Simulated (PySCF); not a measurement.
# Data sheet of HCdI (SMILES [CdH][I])

```
quantity                         value                   level  conditions
--------------------------  ----------  ----------------------  ----------
dipole moment                   1.96 D    HF/def2-TZVPD, PySCF         [1]
dipole moment                   1.75 D  PBE0/def2-TZVPD, PySCF         [1]
highest occupied level        -9.91 eV    HF/def2-TZVPD, PySCF         [1]
highest occupied level        -7.51 eV  PBE0/def2-TZVPD, PySCF         [1]
mean static polarisability  65.0 bohr³    HF/def2-TZVPD, PySCF         [1]
mean static polarisability  69.9 bohr³  PBE0/def2-TZVPD, PySCF         [1]
orbital gap                   11.12 eV    HF/def2-TZVPD, PySCF         [1]
orbital gap                    6.41 eV  PBE0/def2-TZVPD, PySCF         [1]
```

[1] gas phase, geometry PBE0-D3(BJ)/def2-TZVP.

Each value carries the errors of the level beside it; levels differ from row to row.
